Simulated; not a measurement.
Input:

AlN:
```
CELL_PARAMETERS angstrom
      0.00000     2.03527     2.03527
      2.03527     0.00000     2.03527
      2.03527     2.03527     0.00000
ATOMIC_POSITIONS crystal
  Al 0.00000 0.00000 0.00000
  N  0.50000 0.50000 0.50000
```

This is the PBE-relaxed structure.

### Question
All from the unnamed program at the PBE level (PAW), unless another level is named. Predict the Young's modulus.

### Answer
503 GPa.

### Question
And the highest zone-centre frequency (without LO–TO term)?

### Answer
13.18 THz.

### Question
And the vibrational entropy at 300 K?

### Answer
11.0 J/(K·mol of atoms).

Space group Fm-3m (rock salt). This is a known high-pressure phase of the composition, computed here at zero pressure and temperature. Symmetry was held in the PBE relaxation; phonons on a q-mesh show no instability.

Potentials: the later of the program's two PAW sets.
